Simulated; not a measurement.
HfS$_{2}$ (CdI2 type, P-3m1) under volume change, plane-wave PAW r²SCAN+D4, shape and atoms relaxed at each volume.

| V (Å³/atom) | E − E(relaxed) (meV/atom) | P (GPa) |
|---|---|---|
| 20.726 | 20.6 | 3.83 |
| 21.409 | 8.0 | 2.13 |
| 22.092 | 1.8 | 0.90 |
| 22.776 | 0.0 | 0.00 |
| 23.459 | 1.3 | -0.55 |
| 24.142 | 4.4 | -0.89 |
| 24.826 | 8.6 | -1.05 |

Question: What does a third-order Birch–Murnaghan fit give for V₀, B₀ and B′?

Answer: V₀ = 22.80 Å³/atom, B₀ = 23.2 GPa, B′ = 12.9.

Symmetry was held in the r²SCAN+D4 relaxation. The run is not spin-polarised. Spin–orbit coupling is left out wherever it is not named.

Potentials: the later of the program's two PAW sets.
